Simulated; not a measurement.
Given:

V$_{2}$O$_{3}$:
```
V2O3
1.0
    2.38765     1.37851     4.74503
   -2.38765     1.37851     4.74503
    0.00000    -2.75702     4.74503
V O
4 6
Cartesian
  0.00000   0.00000   2.28185
  0.00000   0.00000  11.95325
  0.00000   0.00000   4.83570
  0.00000   0.00000   9.39940
  0.77755  -1.41026   8.30381
 -0.77755   1.41026   5.93129
  1.61010  -0.03175   5.93129
 -1.61010   0.03175   8.30381
 -0.83255  -1.37851   5.93129
  0.83255   1.37851   8.30381
```
The run started spin-polarised and ended ferromagnetic.

This is the PBEsol-relaxed structure. Cartesian axes are those of the cell as given.

### Question
All from PBEsol (plane waves, PAW), unless another level is named. Estimate the Poisson's ratio.

### Answer
0.30.

### Question
Predict the elastic constants (relaxed ions, GPa).

### Answer
C11 = 342, C12 = 153, C13 = 207, C14 = -21.8, C33 = 421, C44 = 157.

Space group R-3c (corundum). The cell was relaxed with PBEsol under the symmetry of its start. Magnetic state: ferromagnetic, chosen from 5 collinear starts compared on coarse meshes (ties went to the first, and starts can fall back to one state), not a proven ground state. No Hubbard U is applied. The compound may be a true metal, but semilocal functionals without U, or a wrong spin order, can also close a gap. As this level gives no gap, shear constants depend on the k-mesh and smearing (Fermi–Dirac, 0.1 eV here).

Potentials: the earlier of the program's two PAW sets. The files were generated under PBE; for other functionals the program regenerates the frozen cores, and for LDA and PBEsol the local potential too.
